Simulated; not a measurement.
**Question.** Each is relaxed and computed with DFT-PBEsol with PAW potentials. Which is the only metal?
(A) AlP, P6_222 (Al on 3d, P on 3c)
(B) AlMo2C, P6_3/mmc (Al on 2d, Mo on 4f, C on 2a)
(C) LiF, P6_3/mmc (Li on 2d, F on 2c)
(D) SiGeC2, P-4m2 (Si on 1a, C on 2g, Ge on 1c)

**Answer.** B, AlMo2C, P6_3/mmc (Al on 2d, Mo on 4f, C on 2a). AlMo2C: metal; AlP: gap 0.84 eV (indirect); LiF: gap 7.59 eV (direct); SiGeC2: gap 1.38 eV (indirect). Typed or built starts, not in the databases checked: AlMo2C, P6_3/mmc (Al on 2d, Mo on 4f, C on 2a); AlP, P6_222 (Al on 3d, P on 3c); LiF, P6_3/mmc (Li on 2d, F on 2c); SiGeC2, P-4m2 (Si on 1a, C on 2g, Ge on 1c). Not the usual ambient phase: AlP, P6_222 (Al on 3d, P on 3c); LiF, P6_3/mmc (Li on 2d, F on 2c). All cells were relaxed under the symmetry of their starts (and spin orders); stability against distortions was not tested throughout. Rows with no word on spin ran without spin polarisation. Scalar-relativistic: spin–orbit coupling is off unless named, which matters more the heavier the elements.

Potentials: the earlier of the program's two PAW sets. The files were generated under PBE; for other functionals the program regenerates the frozen cores, and for LDA and PBEsol the local potential too.
